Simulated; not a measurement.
# ZnAg: a sublattice moved along a line

The calculation used an electronic-structure code, DFT PBE, scalar-relativistic, plane waves, PAW. Settings: plane waves to 420 eV, k-mesh 16×16×16 (Γ-centred), Gaussian smearing 0.15 eV. No spin polarisation. Energies are free energies at this smearing, counted from the undisturbed cell; pressure is positive in compression.

The starting cell (as given, not relaxed at this level; it stands at 2.6 GPa, and it needn't be the usual structure):

```
Zn Ag
1.0
     3.15600    0.00000    0.00000
     0.00000    3.15600    0.00000
     0.00000    0.00000    3.15600
Zn Ag
1 1
Direct
  0.50000 0.50000 0.50000
  0.00000 0.00000 0.00000
```

Every Ag atom is moved by x along the Cartesian unit vector (-0.577, -0.577, -0.577); the cell and all other atoms stay fixed. The cell is metallic on the mesh throughout.

| x (Å) | ΔE (meV/cell) | force along x on the moved atoms (eV/Å) | pressure (GPa) |
| --- | --- | --- | --- |
| -0.1000 | 18.3 | 0.37 | 3.0 |
| -0.0500 | 4.5 | 0.18 | 2.7 |
| 0.0000 | 0.0 | 0.00 | 2.6 |
| 0.0250 | 1.1 | -0.09 | 2.6 |
| 0.0375 | 2.5 | -0.14 | 2.6 |
| 0.0625 | 7.1 | -0.23 | 2.7 |
| 0.0750 | 10.2 | -0.28 | 2.8 |
| 0.0875 | 14.0 | -0.32 | 2.9 |

By symmetry 0.1000 repeats -0.1000, -0.0750 repeats 0.0750, 0.0500 repeats -0.0500, -0.0250 repeats 0.0250 in energy, with the opposite slope along the path.

Timing: 8 of the runs behind this (PBE single point; inputs of 2 atoms) needed 3 to 13 s of wall time each (median 12 s), on one thread (processor not recorded). Launch command: `dft run input.yaml --threads 1 --pin off --max-ram 1228MiB --backend cpu --events-out ev --progress --plain --runs-dir out`. The program was a development build.
